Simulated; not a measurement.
A run. Input:

Input:
```yaml
crystal:
  lattice:
    - [3.8448263865, 0.0, 0.0]
    - [-1.9224131932, 3.3297173238, 0.0]
    - [0.0, 0.0, 6.3049143363]
  atoms:
    - { symbol: Zn, position: [0.6666666667, 0.3333333333, 0.9998371065] }
    - { symbol: Zn, position: [0.3333333333, 0.6666666667, 0.4998371065] }
    - { symbol: S, position: [0.6666666667, 0.3333333333, 0.6253628935] }
    - { symbol: S, position: [0.3333333333, 0.6666666667, 0.1253628935] }
kpoints:
  mp_grid: { grid: [8, 8, 5] }
basis: { xc_grid: 2 }
hamiltonian:
  xc: pbe
  pseudopotentials: { kind: paw }
scf:
  occupations: { method: gaussian, width: 0.01 }
relax:
  f_tol: 0.01
  max_steps: 60
  cell: { stress_tol: 0.008 }
output: { eigenvalues: true }
```

Output (shortened):

```
Pseudopotential: Zn, paw, valence charge 12
Pseudopotential: S, paw, valence charge 6
Functional definition: PBE
Crystal: 4 atoms, lattice volume = 80.717 Å³
Basis set: ecut = 420 eV, 1581 PW (Γ), exchange–correlation on 54×54×90 points (8 copies of the dense FFT grid, shifted against one another)
Bands: 22, of which v1, the nominal top of the filled ones, is band 18 counted from 1 (17 counted from 0)
Symmetry: 12 space group operations
Space group: P63mc (ITA 186), of the structure as read, at distance tolerance 4.3e-5 Å
k-points: 30 of 320 (time reversal used)
SCF iter   1: F=—  HF=-8445.456773 eV  |F-HF|=—  |Δ(HF+E_count)|=         —  Δρ=5.09e-4  dr2=2.38e-4  ethr=1.77e-3  ⟨swp⟩=6.3  Hψ=3313  notcnv=0
preconditioner: auto → Resta (q_TF=auto, 2.385 Å⁻¹)
SCF iter   2: F=—  HF=-8445.457186 eV  |F-HF|=—  |Δ(HF+E_count)|=   4.12e-4  Δρ=4.17e-4  dr2=1.23e-4  ethr=6.61e-7  ⟨swp⟩=2.6  Hψ=1630  notcnv=0
SCF iter   3: F=—  HF=-8445.457267 eV  |F-HF|=—  |Δ(HF+E_count)|=   8.19e-5  Δρ=1.90e-4  dr2=1.74e-5  ethr=3.43e-7  ⟨swp⟩=2.0  Hψ=1230  notcnv=0
SCF iter   4: F=—  HF=-8445.457202 eV  |F-HF|=—  |Δ(HF+E_count)|=   6.52e-5  Δρ=7.64e-5  dr2=5.09e-6  ethr=4.82e-8  ⟨swp⟩=2.0  Hψ=1156  notcnv=0
SCF iter   5: F=—  HF=-8445.457202 eV  |F-HF|=—  |Δ(HF+E_count)|=   6.09e-7  Δρ=2.89e-5  dr2=6.53e-7  ethr=1.41e-8  ⟨swp⟩=2.2  Hψ=928  notcnv=0
SCF iter   6: F=-8445.457202 eV  HF=-8445.457202 eV  |F-HF|=3.76e-8  |Δ(HF+E_count)|=   8.05e-7  Δρ=1.04e-5  dr2=7.83e-8  ethr=2.78e-10  ⟨swp⟩=3.0  Hψ=2740  notcnv=0
SCF 1 converged in 6 iterations: F = -8445.457202 eV  dr2 = 7.83e-8
relax step   1: F+E_penalty+E_count = -8445.45720247 eV  Δ(F+E_penalty+E_count) = +0.000e0 eV  max|allowed force component| = 1.553e-3 eV/Å  Δτ_max = 0.0000 Å  P = +0.018 GPa  Ω = 80.717 Å³  (6 SCF iters, dr2 threshold 1.00e-7 eV, accepted)
Crystal: 4 atoms, lattice volume = 80.729 Å³
iter 1 solved again at ethr=4.66e-10 eV; its pass at ethr=3.10e-3 eV (dr2=1.68e-7 eV) is discarded
SCF iter   1: F=—  HF=-8445.457263 eV  |F-HF|=—  |Δ(HF+E_count)|=         —  Δρ=1.53e-5  dr2=1.49e-7  ethr=4.66e-10  ⟨swp⟩=2.2  Hψ=3453  notcnv=0
preconditioner: auto → Resta (q_TF=auto, 2.385 Å⁻¹)
SCF iter   2: F=—  HF=-8445.457199 eV  |F-HF|=—  |Δ(HF+E_count)|=   6.44e-5  Δρ=8.00e-6  dr2=6.45e-8  ethr=4.15e-10  ⟨swp⟩=2.0  Hψ=1128  notcnv=0
SCF iter   3: F=—  HF=-8445.457199 eV  |F-HF|=—  |Δ(HF+E_count)|=   4.15e-8  Δρ=6.97e-6  dr2=2.39e-8  ethr=1.79e-10  ⟨swp⟩=2.0  Hψ=1138  notcnv=0
SCF iter   4: F=—  HF=-8445.457199 eV  |F-HF|=—  |Δ(HF+E_count)|=   4.51e-9  Δρ=1.65e-6  dr2=2.41e-9  ethr=6.63e-11  ⟨swp⟩=2.0  Hψ=1126  notcnv=0
SCF iter   5: F=-8445.457199 eV  HF=-8445.457199 eV  |F-HF|=1.71e-10  |Δ(HF+E_count)|=   3.14e-9  Δρ=5.39e-7  dr2=2.64e-10  ethr=4.62e-12  ⟨swp⟩=4.0  Hψ=2400  notcnv=0
SCF 2 converged in 5 iterations: F = -8445.457199 eV  dr2 = 2.64e-10
relax step   2: F+E_penalty+E_count = -8445.45719885 eV  Δ(F+E_penalty+E_count) = +3.621e-6 eV  max|allowed force component| = 1.089e-3 eV/Å  Δτ_max = 0.0000 Å  P = +0.007 GPa  Ω = 80.729 Å³  energy of the carried Pulay correction = -4.858e-6 eV  (5 SCF …
Crystal: 4 atoms, lattice volume = 80.739 Å³
iter 1 solved again at ethr=1.22e-10 eV; its pass at ethr=3.10e-3 eV (dr2=4.38e-8 eV) is discarded
SCF iter   1: F=—  HF=-8445.457260 eV  |F-HF|=—  |Δ(HF+E_count)|=         —  Δρ=9.32e-6  dr2=4.86e-8  ethr=1.22e-10  ⟨swp⟩=3.1  Hψ=3785  notcnv=0
preconditioner: auto → Resta (q_TF=auto, 2.385 Å⁻¹)
SCF iter   2: F=—  HF=-8445.457196 eV  |F-HF|=—  |Δ(HF+E_count)|=   6.45e-5  Δρ=4.56e-6  dr2=1.32e-8  ethr=1.22e-10  ⟨swp⟩=3.0  Hψ=1238  notcnv=0
SCF iter   3: F=—  HF=-8445.457196 eV  |F-HF|=—  |Δ(HF+E_count)|=  4.15e-10  Δρ=2.12e-6  dr2=2.52e-9  ethr=3.67e-11  ⟨swp⟩=2.1  Hψ=1099  notcnv=0
SCF iter   4: F=—  HF=-8445.457196 eV  |F-HF|=—  |Δ(HF+E_count)|=  2.76e-10  Δρ=7.61e-7  dr2=6.20e-10  ethr=7.01e-12  ⟨swp⟩=2.0  Hψ=1140  notcnv=0
SCF iter   5: F=-8445.457196 eV  HF=-8445.457196 eV  |F-HF|=1.38e-10  |Δ(HF+E_count)|=  2.04e-10  Δρ=2.74e-7  dr2=9.65e-11  ethr=1.11e-12  ⟨swp⟩=4.0  Hψ=2396  notcnv=0
SCF 3 converged in 5 iterations: F = -8445.457196 eV  dr2 = 9.65e-11
relax step   3: F+E_penalty+E_count = -8445.45719551 eV  Δ(F+E_penalty+E_count) = +3.343e-6 eV  max|allowed force component| = 2.785e-4 eV/Å  Δτ_max = 0.0001 Å  P = -0.001 GPa  Ω = 80.739 Å³  energy of the carried Pulay correction = -8.623e-6 eV  (5 SCF …
Crystal: 4 atoms, lattice volume = 80.739 Å³
iter 1 solved again at ethr=1.41e-7 eV; its pass at ethr=3.10e-3 eV (dr2=5.06e-5 eV) is discarded
SCF iter   1: F=—  HF=-8445.457276 eV  |F-HF|=—  |Δ(HF+E_count)|=         —  Δρ=1.60e-6  dr2=8.23e-10  ethr=1.41e-7  ⟨swp⟩=3.0  Hψ=5081  notcnv=0
preconditioner: auto → Resta (q_TF=auto, 2.385 Å⁻¹)
SCF iter   2: F=—  HF=-8445.457211 eV  |F-HF|=—  |Δ(HF+E_count)|=   6.53e-5  Δρ=6.08e-7  dr2=1.48e-10  ethr=2.29e-12  ⟨swp⟩=3.5  Hψ=1733  notcnv=0
SCF iter   3: F=—  HF=-8445.457211 eV  |F-HF|=—  |Δ(HF+E_count)|=  1.84e-10  Δρ=8.09e-7  dr2=2.74e-10  ethr=1.00e-12  ⟨swp⟩=2.0  Hψ=1140  notcnv=0
SCF iter   4: F=—  HF=-8445.457211 eV  |F-HF|=—  |Δ(HF+E_count)|=  8.73e-11  Δρ=1.51e-7  dr2=1.31e-11  ethr=1.00e-12  ⟨swp⟩=2.0  Hψ=969  notcnv=0
SCF iter   5: F=—  HF=-8445.457211 eV  |F-HF|=—  |Δ(HF+E_count)|=  1.09e-11  Δρ=6.51e-8  dr2=3.39e-12  ethr=1.00e-12  ⟨swp⟩=1.0  Hψ=660  notcnv=0
SCF iter   6: F=-8445.457211 eV  HF=-8445.457211 eV  |F-HF|=1.82e-12  |Δ(HF+E_count)|=  3.64e-12  Δρ=2.41e-8  dr2=6.52e-13  ethr=1.00e-12  ⟨swp⟩=5.0  Hψ=2813  notcnv=0
SCF 4 converged in 6 iterations: F = -8445.457211 eV  dr2 = 6.52e-13
relax step   4: F+E_penalty+E_count = -8445.45721074 eV  Δ(F+E_penalty+E_count) = -1.524e-5 eV  max|allowed force component| = 2.803e-4 eV/Å  Δτ_max = 0.0000 Å  P = -0.001 GPa  Ω = 80.739 Å³  stress off target by 1.30e-3 GPa  SCF on the basis re-selected at …
basis re-selected at this cell: Δ(F+E_penalty+E_count) = -1.524e-5 eV, ΔP =  0.000 GPa vs the last step
the relaxation is at rest under the 12 symmetry operations that the run kept from its start: a minimum is not shown …
SCF converged after 6 iterations
Stability not checked: this state was not tested for a lower state beside it, because too few of the mixer's solves of this state at the end of the SCF gave a …
Free energy (F): -8445.457211 eV
Harris-Foulkes:  -8445.457211 eV  (|F-HF|=1.82e-12)
Internal energy: -8445.457211 eV  (E = F + TS)
E sigma→0 (E₀):  -8445.457211 eV
Fermi energy:    6.549434 eV
--- Per-component energies (eV) ---
  E_band       = 2.372254
  E_kinetic    = 475.630238
  E_local      = -4117.751538  (includes V_loc(G=0)·N_el)
  E_nonlocal   = 1285.945940
  E_hartree    = 1721.308214
  E_xc         = -468.200877
  E_vxc        = -278.304621  (∫ρ·V_xc dr)
  E_paw        = -4857.651018  (= ΣΔE_a)
  E_vpaw       = -805.763534  (= ΣTr[D̂ρ^β])
  E_aug_tail   = -0.000706  (compensation charges beyond the density's cutoff)
  E_ewald      = -2484.737465
  E_smearing   =  0.000000  (= −TS)
  E_closure    =  0.000000  (closes the sum)
  Σ components = -8445.457211   (vs F -8445.457211, Δ=0.00e0)
  [band-id]    e_kinetic+e_local+e_nonlocal+2·e_hartree+e_vxc+e_vpaw+e_augmentation_tail = 2.372208   (vs E_band 2.372254, Δ=-4.53e-5)
--- Forces (eV/Å), atoms counted from 1 ---
  atom   1  Zn     0.00000000     0.00000000     0.00028058
  atom   2  Zn     0.00000000     0.00000000     0.00028058
  atom   3  S      0.00000000     0.00000000    -0.00027994
  atom   4  S      0.00000000     0.00000000    -0.00027994
  max |Σ_I F_I| component: 1.26e-6 eV/Å
--- Stress (GPa, compression-positive) ---
       -0.001297       0.000000       0.000000
        0.000000      -0.001297       0.000000
        0.000000       0.000000       0.000495
  P = ⅓ Tr σ = -0.0007 GPa (-0.007 kbar)
--- Band table (eV; the first three rows and the last of 30) ---
  k-point 0: bands = ["-7.4994", "-6.6092", "-0.7431", "-0.7312", "-0.7312", "-0.6527", "-0.6527", "-0.3117", "-0.3117", "-0.2394", "-0.2394", "-0.0877", "0.3439", "4.6549", "4.6549", "5.4356", "5.5103", "5.5103", "7.5886", "8.5591", "11.8155", "11.8155"]
  k-point 1: bands = ["-7.4261", "-6.7087", "-0.7465", "-0.7261", "-0.7261", "-0.6628", "-0.6628", "-0.4196", "-0.3029", "-0.3029", "-0.2444", "-0.2444", "0.9886", "4.6657", "4.7304", "4.7304", "5.4214", "5.4214", "8.2543", "8.6555", "11.8273", "11.8737"]
  k-point 2: bands = ["-7.2242", "-6.9518", "-0.7365", "-0.7104", "-0.7104", "-0.6863", "-0.6863", "-0.6551", "-0.2819", "-0.2819", "-0.2595", "-0.2595", "2.0796", "3.3626", "4.9335", "4.9335", "5.1968", "5.1968", "8.8918", "8.9450", "11.8493", "12.0859"]
  k-point 29: bands = ["-6.4118", "-6.3703", "-0.6414", "-0.6033", "-0.5929", "-0.5206", "-0.4003", "-0.3911", "-0.2915", "-0.2912", "-0.0122", "0.0272", "0.8510", "0.9805", "2.5171", "3.0051", "4.0010", "4.2223", "9.8535", "10.1564", "11.4251", "11.9506"]
--- Relaxed structure (3 steps of the walk, 3 accepted, 1 SCFs on fresh bases) ---
  F+E_penalty+E_count = -8445.45721074 eV   max|allowed force component| = 2.803e-4 eV/Å   (the final SCF, on the basis selected at the relaxed cell)
  cell:  # Å, volume = 80.7385 Å³
    - [3.8451553979634974, -2.8870052617102816e-11, 0.0]
    - [-1.9225776989567465, 3.3300022561496867, 0.0]
    - [0.0, 0.0, 6.305540288682428]
  atoms:
    - { symbol: Zn, position: [0.6666666666666665, 0.3333333333333333, 0.9998559082725261] }
    - { symbol: Zn, position: [0.3333333333333332, 0.6666666666666665, 0.49985590827252624] }
    - { symbol: S, position: [0.6666666666666665, 0.3333333333333333, 0.6253440917274737] }
    - { symbol: S, position: [0.3333333333333332, 0.6666666666666665, 0.12534409172747377] }
```

Cost: about 15 core-seconds (a rough figure) on shared cores.

Space group P6_3mc (wurtzite). The cell was relaxed with PBE under the symmetry of its start.

Potentials: the later of the program's two PAW sets.

The program is a plane-wave DFT code.
